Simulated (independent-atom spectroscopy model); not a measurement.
Simulated ion backscattering from a thin film (Rutherford cross sections with L'Ecuyer screening, mean atomic weights, no energy loss or resonances); ideal resolution, and atoms about as light as the ion give no peak. Conditions: 2.3 MeV ⁴He ions, scattering angle 120°.

Question: Which composition gives this spectrum?

| energy (keV) | relative intensity |
| --- | --- |
| 1578 | 4.7 |
| 2079 | 9.4 |
| 2170 | 100.0 |

In this model the signal per atom, relative to the largest, is 0.0379 for the peak at 1578, 0.374 for the peak at 2079, 1.00 for the peak at 2170.

A. SnPb₄S₅
B. SnPbS₃
C. Sn₂Pb₂S₅
D. SnPbS₂

Answer: A. Assignments: 1578 S, 2079 Sn, 2170 Pb. Intensity over signal per atom gives S 4.7/0.0379 ≈ 130, Sn 9.4/0.374 ≈ 25, Pb 100.0/1.00 ≈ 100, in the ratio 5 : 1 : 4.
